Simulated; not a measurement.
```yaml
crystal:
  lattice:
    - [0.0, 3.8323017997, 3.8323017997]
    - [3.8323017997, 0.0, 3.8323017997]
    - [3.8323017997, 3.8323017997, 0.0]
  atoms:
    - { symbol: Ac, position: [0.0, 0.0, 0.0] }
    - { symbol: Bi, position: [0.25, 0.25, 0.25] }
basis:
  ecutwfc: 600
  ecutrho_ratio: 5
kpoints:
  mp_grid: { grid: [4, 4, 4] }
hamiltonian:
  xc: pbe
scf:
  occupations: { method: gaussian, width: 0.05 }
output:
  forces: true
  stress: true
  eigenvalues: true
```

Task: What does this input ask for?

Result: It asks for a single-point calculation of AcBi with PBE (scalar-relativistic), a cutoff of 600 eV (density cutoff 5 times that), a Γ-centred 4×4×4 mesh and Gaussian smearing of 0.05 eV, without spin polarisation. Forces, stress and eigenvalues are wanted.

Task: How large is the problem?

Result: 36 valence electrons, 3719 plane waves at Γ, 24 symmetry operations and 8 irreducible k-points; it took 8 SCF iterations in all.

It took roughly 7 core-seconds on a shared host.

This is a trial structure made by placing the elements on a prototype's sites, so it needn't be the stable form.
